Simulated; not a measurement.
A run. Input:

Input:
```yaml
crystal:
  lattice:
    - [-2.9404919175, 3.0643605658, 4.3371380401]
    - [2.9404919175, -3.0643605658, 4.3371380401]
    - [2.9404919175, 3.0643605658, -4.3371380401]
  atoms:
    - { symbol: Zn, position: [0.1013323889, 0.8513323889, 0.25] }
    - { symbol: Zn, position: [0.8986676111, 0.1486676111, 0.75] }
    - { symbol: Zn, position: [0.5, 0.0, 0.0] }
    - { symbol: Zn, position: [0.5, 0.5, 0.5] }
    - { symbol: Pt, position: [0.5, 0.5, 0.0] }
    - { symbol: Pt, position: [0.0, 0.5, 0.5] }
    - { symbol: O, position: [0.2853581218, 0.2670991612, 0.0182589606] }
    - { symbol: O, position: [0.7146418782, 0.7329008388, 0.9817410394] }
    - { symbol: O, position: [0.7488402006, 0.2670991612, 0.4817410394] }
    - { symbol: O, position: [0.2511597994, 0.7329008388, 0.5182589606] }
    - { symbol: O, position: [0.7511418984, 0.2739614544, 0.022819556] }
    - { symbol: O, position: [0.2488581016, 0.7260385456, 0.977180444] }
    - { symbol: O, position: [0.7511418984, 0.7283223424, 0.477180444] }
    - { symbol: O, position: [0.2488581016, 0.2716776576, 0.522819556] }
kpoints:
  mp_grid: { grid: [7, 7, 7] }
  band_path:
    path:
      - [[0.0, 0.0, 0.0], [0.5, 0.5, -0.5], [0.3649141473, 0.6350858527, -0.3649141473]]  # Γ-X-F_2
      - [[-0.3649141473, 0.3649141473, 0.3649141473], [0.0, 0.0, 0.0], [0.3747996159, -0.3747996159, 0.3747996159]]  # Σ_0-Γ-Y_0
      - [[0.6252003841, 0.3747996159, -0.3747996159], [0.5, 0.5, -0.5]]  # U_0-X
      - [[0.0, 0.0, 0.0], [0.0, 0.5, 0.0], [0.25, 0.25, 0.25], [0.5, 0.0, 0.0], [0.0, 0.0, 0.0], [0.0, 0.0, 0.5], [0.25, 0.25, 0.25]]  # Γ-R-W-S-Γ-T-W
      - [VBM, CBM]
    npoints: 5
hamiltonian:
  xc: r2scan
  pseudopotentials: { kind: paw }
scf:
  n_extra_bands: 28
  convergence: { dr2_threshold: 0.0000000001 }
  occupations: { method: fixed }
checkpoint: { write: static.run }
output:
  forces: true
  stress: true
  eigenvalues: true
  cutoff_correction: 700 eV
  dos:
    e_range: [-15.0, 12.0]
    de: 0.05
    nscf_kmesh: { grid: [10, 10, 10] }
    projected: { site_lists: { cell: [O, Pt, Zn] } }
```

Output (shortened):

```
Pseudopotential: Zn, paw, valence charge 12
Pseudopotential: Pt, paw, valence charge 18
Pseudopotential: O, paw, valence charge 6
Functional definition: r2SCAN
Crystal: 14 atoms, lattice volume = 156.323 Å³
Basis set: ecut = 500 eV, 3951 PW (Γ), exchange–correlation on 180×180×180 points (64 copies of the dense FFT grid, shifted against one another)
Bands: 94, of which v1, the nominal top of the filled ones, is band 66 counted from 1 (65 counted from 0)
Symmetry: 8 space group operations
Space group: Imma (ITA 74), of the structure as read, at distance tolerance 5.4e-5 Å
k-points: 64 of 343
SCF iter   1: F=—  HF=-42921.042173 eV  |F-HF|=—  |Δ(HF+E_count)|=         —  Δρ=1.94e-2  dr2=3.03e-1  dr2_τ=7.18e-1  ethr=1.77e-3  ⟨swp⟩=5.3  Hψ=20520  notcnv=0  defer=1654
preconditioner: auto → Resta (q_TF=auto, 2.652 Å⁻¹)
SCF iter   2: F=—  HF=-42921.206699 eV  |F-HF|=—  |Δ(HF+E_count)|=   1.65e-1  Δρ=6.38e-3  dr2=2.97e-2  dr2_τ=4.99e-3  ethr=2.30e-4  ⟨swp⟩=2.0  Hψ=10255  notcnv=0  defer=1657
SCF iter   3: F=—  HF=-42921.201950 eV  |F-HF|=—  |Δ(HF+E_count)|=   4.75e-3  Δρ=4.85e-3  dr2=1.65e-2  dr2_τ=9.72e-4  ethr=2.25e-5  ⟨swp⟩=2.0  Hψ=8190  notcnv=0  defer=1663
SCF iter   4: F=—  HF=-42921.199561 eV  |F-HF|=—  |Δ(HF+E_count)|=   2.39e-3  Δρ=6.60e-4  dr2=6.93e-4  dr2_τ=2.29e-4  ethr=1.25e-5  ⟨swp⟩=2.0  Hψ=7310  notcnv=0  defer=1664
SCF iter   5: F=—  HF=-42921.199635 eV  |F-HF|=—  |Δ(HF+E_count)|=   7.37e-5  Δρ=3.59e-4  dr2=1.19e-4  dr2_τ=1.24e-5  ethr=5.25e-7  ⟨swp⟩=2.0  Hψ=8527  notcnv=0  defer=1635
SCF iter   6: F=—  HF=-42921.199738 eV  |F-HF|=—  |Δ(HF+E_count)|=   1.03e-4  Δρ=2.25e-4  dr2=4.92e-5  dr2_τ=3.33e-6  ethr=9.03e-8  ⟨swp⟩=2.0  Hψ=7794  notcnv=0  defer=1500
SCF iter   7: F=—  HF=-42921.199721 eV  |F-HF|=—  |Δ(HF+E_count)|=   1.75e-5  Δρ=6.22e-5  dr2=6.46e-6  dr2_τ=3.49e-7  ethr=3.73e-8  ⟨swp⟩=2.0  Hψ=7712  notcnv=0  defer=1500
SCF iter   8: F=—  HF=-42921.199650 eV  |F-HF|=—  |Δ(HF+E_count)|=   7.12e-5  Δρ=3.07e-5  dr2=1.43e-6  dr2_τ=1.93e-7  ethr=4.90e-9  ⟨swp⟩=2.0  Hψ=8228  notcnv=0  defer=1500
SCF iter  14: F=-42921.199650 eV  HF=-42921.199650 eV  |F-HF|=2.18e-11  |Δ(HF+E_count)|=  7.28e-11  Δρ=1.52e-7  dr2=2.51e-11  dr2_τ=1.29e-12  ethr=1.00e-12  ⟨swp⟩=11.9  Hψ=37234  notcnv=0
SCF 1 converged in 14 iterations: F = -42921.199650 eV  dr2 = 2.51e-11
NSCF: frozen V_eff on 46 k-points
NSCF: frozen V_eff on 46 k-points
NSCF: frozen V_eff on 46 k-points
NSCF: frozen V_eff on 25 k-points
NSCF: frozen V_eff on 13 k-points
NSCF: frozen V_eff on 8 k-points
NSCF: frozen V_eff on 8 k-points
NSCF: frozen V_eff on 4 k-points
NSCF: frozen V_eff on 65 k-points
NSCF: frozen V_eff on 171 k-points
SCF converged after 14 iterations
Free energy (F): -42921.199650 eV
Harris-Foulkes:  -42921.199650 eV  (|F-HF|=2.18e-11)
Internal energy: -42921.199650 eV  (E = F + TS)
E sigma→0 (E₀):  -42921.199650 eV
Estimated correction to a cutoff of 700 eV: -0.041356 eV
Fermi energy:    10.355913 eV
--- Per-component energies (eV) ---
  E_band       = -485.216509
  E_kinetic    = 3196.263112
  E_local      = -13662.926254  (includes V_loc(G=0)·N_el)
  E_nonlocal   = 3282.505854
  E_hartree    = 5438.851535
  E_xc         = -1574.721237
  E_vxc        = -1720.237808  (∫ρ·V_xc dr)
  E_paw        = -27659.070055  (= ΣΔE_a)
  E_vpaw       = -2564.938022  (= ΣTr[D̂ρ^β])
  E_aug_tail   = 0.008242  (compensation charges beyond the density's cutoff)
  E_vtau       = 106.405379  (kinetic-family band-sum trace: ∫τ·v_τ [+ j·A + Jᵃ·Aᵃ] dr)
  E_ewald      = -11940.661856
  E_core_change = -1.448991  (= ΣΔE_core)
  E_smearing   =  0.000000  (= −TS)
  E_closure    =  0.000000  (closes the sum)
  Σ components = -42921.199650   (vs F -42921.199650, Δ=0.00e0)
  [band-id]    e_kinetic+e_local+e_nonlocal+2·e_hartree+e_vxc+e_vpaw+e_augmentation_tail+e_vtau = -485.216426   (vs E_band -485.216509, Δ=8.32e-5)
--- Forces (eV/Å), atoms counted from 1 ---
  atom   1  Zn     0.00000000     0.00000000    -0.00607777
  atom   2  Zn     0.00000000     0.00000000     0.00607777
  atom   3  Zn     0.00000000     0.00000000     0.00000000
  atom   4  Zn     0.00000000     0.00000000     0.00000000
  atom   5  Pt     0.00000000     0.00000000     0.00000000
  atom   6  Pt     0.00000000     0.00000000     0.00000000
  atom   7  O      0.00000000    -0.00269195    -0.00322894
  atom   8  O      0.00000000     0.00269195     0.00322894
  atom   9  O      0.00000000     0.00269195    -0.00322894
  atom  10  O      0.00000000    -0.00269195     0.00322894
  atom  11  O     -0.00073745     0.00000000    -0.00345597
  atom  12  O      0.00073745     0.00000000     0.00345597
  atom  13  O      0.00073745     0.00000000    -0.00345597
  atom  14  O     -0.00073745     0.00000000     0.00345597
  max |Σ_I F_I| component: 8.67e-19 eV/Å
--- Stress (GPa, compression-positive) ---
        0.005316       0.000000       0.000000
        0.000000      -0.005150       0.000000
        0.000000       0.000000      -0.020148
  P = ⅓ Tr σ = -0.0067 GPa (-0.067 kbar)
--- Band table (eV; the first three rows and the last of 64) ---
  k-point 0: bands = ["-91.4414", "-91.4385", "-45.1869", "-45.0896", "-44.9636", "-44.9488", "-44.9095", "-44.9009", "-10.5712", "-9.7058", "-9.4410", "-9.2419", "-9.2157", "-8.8095", "-8.6924", "-8.6823", "1.5501", "2.3776", "2.5807", "2.6812", "2.9237", …
  k-point 1: bands = ["-91.4412", "-91.4386", "-45.1821", "-45.0944", "-44.9628", "-44.9496", "-44.9091", "-44.9014", "-10.5050", "-9.6995", "-9.4777", "-9.3053", "-9.1721", "-8.8301", "-8.7055", "-8.6928", "1.6890", "2.4966", "2.7073", "2.7684", "2.9272", …
  k-point 2: bands = ["-91.4408", "-91.4390", "-45.1686", "-45.1079", "-44.9608", "-44.9516", "-44.9080", "-44.9027", "-10.3217", "-9.6749", "-9.5964", "-9.4114", "-9.1117", "-8.8852", "-8.7316", "-8.7170", "2.0480", "2.8025", "2.8941", "2.9231", "3.0868", …
  k-point 63: bands = ["-91.4414", "-91.4385", "-45.1869", "-45.0896", "-44.9636", "-44.9488", "-44.9096", "-44.9009", "-10.3207", "-9.6982", "-9.4845", "-9.3227", "-9.1423", "-9.0286", "-9.0070", "-8.4655", "2.0397", "2.5605", "2.7354", "2.9764", "3.1646", …
```

Cost: around 14 core-minutes (rough) on shared cores.

The first step of the workflow began from a Materials Project structure, measured or hypothetical; the Crystallography Open Database copy checked does not list it. Its standing as an ambient phase is unchecked. The r²SCAN relaxation kept the symmetry of its start; its stability against distortions is not shown here. No spin polarisation was allowed. Scalar-relativistic: spin–orbit coupling is off unless named, which matters more the heavier the elements.

Potentials: the later of the program's two PAW sets.

The program is a plane-wave DFT code.
